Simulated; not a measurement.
Theory: DFT PBE, scalar-relativistic, plane waves, PAW. Cutoff 420 eV, Γ-centred meshes of about 0.25 Å⁻¹ or finer for metals and 0.3 Å⁻¹ for insulators (2π included), Gaussian smearing. Collinear spin where magnetic atoms keep a moment.

A search for Mg3TiN3 relaxed 24 candidates briefly (structure types from databases with the species swapped, cells proposed by chemical analogy and random cells on Wyckoff sites, of up to 14 atoms) and refined the best few, then tested the leader with random kicks and phonons.

The zero of energy is the elements' standard structures at the same level (N₂ as a molecule); no fitted shifts are applied.

Question: What did the search find?

Answer: Space group R3m (No. 160), trigonal, a = 6.116 Å, c = 7.508 Å. Mg has 4 N at 2.14–2.19 Å, 4 Ti at 2.93–3.20 Å and 8 Mg at 3.03–3.09 Å; around Ti lie 3 N at 2.00 Å, 3 N at 2.34 Å and 12 Mg at 2.93–3.20 Å; N is surrounded by 1 Ti at 2.00 Å, 4 Mg at 2.14–2.19 Å and 1 Ti at 2.34 Å. It came from a random cell (Pm-3m), after a further fall when its atoms were moved at random. Its energy over the elements is −0.84 eV/atom, and it has no gap on the mesh, with no moments. It still has imaginary phonons, to 51i cm⁻¹, so a distorted form should lie lower (phonons of metals hang on the k mesh). With its atoms moved at random it came back.

```cif
data_structure
_symmetry_space_group_name_H-M 'R3m:H'
_symmetry_Int_Tables_number 160
_cell_length_a 6.1156
_cell_length_b 6.1156
_cell_length_c 7.5084
_cell_angle_alpha 90.000
_cell_angle_beta 90.000
_cell_angle_gamma 120.000
_cell_volume 243.20
loop_
_atom_site_label
_atom_site_type_symbol
_atom_site_symmetry_multiplicity
_atom_site_Wyckoff_symbol
_atom_site_fract_x
_atom_site_fract_y
_atom_site_fract_z
_atom_site_occupancy
Mg1 Mg 9 b 0.16828 0.83172 0.33328 1
Ti1 Ti 3 a 0.33333 0.66667 0.69015 1
N1 N 9 b 0.50417 0.49583 0.49225 1
```

It is the lowest that this search found, not a proven ground state; larger cells weren't tried, and a mixture of other phases may lie lower. The runs of the search kept here took about 150 CPU minutes on Intel(R) Xeon(R) Processor @ 2.70GHz, a shared host. Some structure types and database cells were kept out of the candidates from the start, so a known form may be missing.
